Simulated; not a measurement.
A starting guess for WN:

```xyz
4
Lattice="2.8700 0.0000 0.0000 -1.4350 2.4855 0.0000 0.0000 0.0000 5.6000" Properties=species:S:1:pos:R:3 pbc="T T T"
W      0.0000     0.0000     0.0000
W      0.0000     0.0000     2.8000
N      0.0000     1.6570     1.4000
N      1.4350     0.8285     4.2000
```

Spin-polarised; directions of the starting spins, atom by atom: ↑ ↑ 0 0.

**Question.** What pressure does plane-wave PAW PBEsol find here?

**Answer.** -0.7 GPa.

**Question.** Cell and atoms are relaxed under the start's symmetry. What changes?

**Answer.** The volume shrinks by 0.6 % and the energy changes by -16 meV/atom; space group P6_3/mmc. Structure at the end of this first relaxation, on a coarse k-mesh:
```xyz
4
Lattice="2.8282 0.0000 0.0000 -1.4141 2.4493 0.0000 0.0000 0.0000 5.7343" Properties=species:S:1:pos:R:3 pbc="T T T"
W      0.0000     0.0000     0.0000
W      0.0000     0.0000     2.8672
N      0.0000     1.6328     1.4336
N      1.4141     0.8164     4.3008
```

The start of the workflow was typed in or built on a structure type; neither database checked (COD, Materials Project) lists it. COD files the formula under space group No. 187, 225. Its standing as an ambient phase is unchecked. The cell was relaxed with PBEsol under the symmetry of its start; its stability against distortions is not shown here. The workflow began spin-polarised and lost its moments. Spin–orbit coupling is left out wherever it is not named.

Potentials: the earlier of the program's two PAW sets. The files were generated under PBE; for other functionals the program regenerates the frozen cores, and for LDA and PBEsol the local potential too.
